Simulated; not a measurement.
ZnS (zinc blende, F-43m) at seven volumes, PBE (plane waves, PAW), scaled uniformly. One row is withheld.

```csv
V (Å³/atom),P (GPa),gap on the k-mesh (eV)
18.350,8.08,2.42
18.955,4.94,2.28
19.560,2.27,2.14
20.165,0.00,2.01
20.770,-1.93,1.89
21.375,?,?
21.980,-4.95,1.65
```

### Question
Fit the shown pressures and predict the withheld one.

### Answer
P = (3/2)B₀(x^(7/2) − x^(5/2))[1 + (3/4)(B′ − 4)(x − 1)] with x = (V₀/V)^(2/3). Least squares on the six rows gives V₀ = 20.165 Å³/atom, B₀ = 69.5 GPa, B′ = 4.42. At V = 21.375, x = 0.9619 and P = -3.56 GPa. The run itself gave -3.56 GPa.

### Question
Do the same for the gap.

### Answer
A parabola in y = ln(V/V₀) gives E_g = 2.01 + (-4.3)y + (1)y² eV; at y = 0.0583 that is 1.77 eV. The run gave 1.77 eV.

Symmetry was held in the PBE relaxation.

Potentials: the earlier of the program's two PAW sets.
